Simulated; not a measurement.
Cu3N (ReO3 type, space group Pm-3m)

```xyz
4
Lattice="3.8270 0.0000 0.0000 0.0000 3.8270 0.0000 0.0000 0.0000 3.8270" Properties=species:S:1:pos:R:3 pbc="T T T"
N      0.0000     0.0000     0.0000
Cu     1.9135     0.0000     0.0000
Cu     0.0000     0.0000     1.9135
Cu     0.0000     1.9135     0.0000
```

In each cell atom 4 (Cu, nearest neighbour N at 1.913 Å; its periodic images, 3.8 Å or more away, move with it) moves by s·(1.000, 0.000, 0.000) (along Cartesian x), the rest being held.

The numbers are results of PBE (plane waves to 420 eV, PAW, scalar-relativistic), not measurements. k mesh 7×7×7 (Γ-centred), Fermi-Dirac smearing 0.05 eV. The energy includes the smearing's −TS. Cu3N is run without spin polarisation. Cu3N was relaxed with its symmetry unable to fall. ΔE is measured from the undisplaced structure.

```json
[
 {"s (Å)": "-0.380", "ΔE (meV/cell)": "withheld"},
 {"s (Å)": "-0.304", "ΔE (meV/cell)": "100.6"},
 {"s (Å)": "-0.228", "ΔE (meV/cell)": "53.3"},
 {"s (Å)": "-0.152", "ΔE (meV/cell)": "22.5"},
 {"s (Å)": "-0.076", "ΔE (meV/cell)": "5.4"},
 {"s (Å)": "0.000", "ΔE (meV/cell)": "0.0"},
 {"s (Å)": "0.076", "ΔE (meV/cell)": "5.4"},
 {"s (Å)": "0.152", "ΔE (meV/cell)": "22.5"},
 {"s (Å)": "0.228", "ΔE (meV/cell)": "53.3"},
 {"s (Å)": "0.304", "ΔE (meV/cell)": "100.6"},
 {"s (Å)": "0.380", "ΔE (meV/cell)": "withheld"}
]
```

Fit an even polynomial form (powers 2, 4) to the given rows and predict ΔE at s = -0.380.

Least squares on the 9 given rows: ΔE = (940.2)·s² + (1608)·s⁴, in meV/cell with s in Å; root-mean-square residual 0.07 meV/cell. At -0.380 the fit gives 169.3 meV/cell; the calculation gives 166.9 meV/cell, so the extrapolation is off by 2.4 (+1.4 %). The quadratic term alone would give 135.8 meV/cell.

(A displaced cell: forces are minus the slopes of the energy, force constants its curvatures, and phonons follow from these.)
